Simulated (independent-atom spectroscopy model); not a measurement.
X-ray reflectivity of Au / Sn / TiN / SrTiO₃ / SiC

Model calculation of the specular X-ray reflectivity by Parratt recursion with Névot-Croce roughness and Henke factors; no beam divergence or background; θ is the grazing angle of incidence, not 2θ. Photon energy 8047.8 eV; layers from the top.

```
 layer  density (g/cm³)  thickness (nm)  roughness of its top (nm)
    Au            18.28            2.34                       0.78
    Sn             6.74            6.85                       0.49
   TiN              4.5            1.73                       0.21
SrTiO₃             4.57             6.4                       0.56
   SiC             3.21       substrate                       0.27
```

(θ (°), log₁₀ R): (0.100, -0.02), (0.150, -0.04), (0.200, -0.05), (0.250, -0.07), (0.300, -0.13), (0.350, -0.25), (0.400, -0.44), (0.450, -0.60), (0.500, -0.79), (0.550, -1.02), (0.600, -1.18), (0.650, -1.23), (0.700, -1.28), (0.750, -1.38), (0.800, -1.53), (0.850, -1.67), (0.900, -1.79), (0.950, -1.92), (1.000, -2.11), (1.050, -2.30), (1.100, -2.43), (1.150, -2.47), (1.200, -2.53), (1.250, -2.66), (1.300, -2.84), (1.350, -3.04), (1.400, -3.20), (1.450, -3.35), (1.500, -3.57), (1.550, -3.93), (1.600, -4.38), (1.650, -4.53), (1.700, -4.40), (1.750, -4.37), (1.800, -4.48), (1.850, -4.67), (1.900, -4.86), (1.950, -4.91), (2.000, -4.82), (2.050, -4.72)

The reflectivity stays below one half from 0.4° on. Away from its ends the grid shows 2 minima deeper than 0.02 in log₁₀ R, and log₁₀ R is -4.7 at 2.05°.
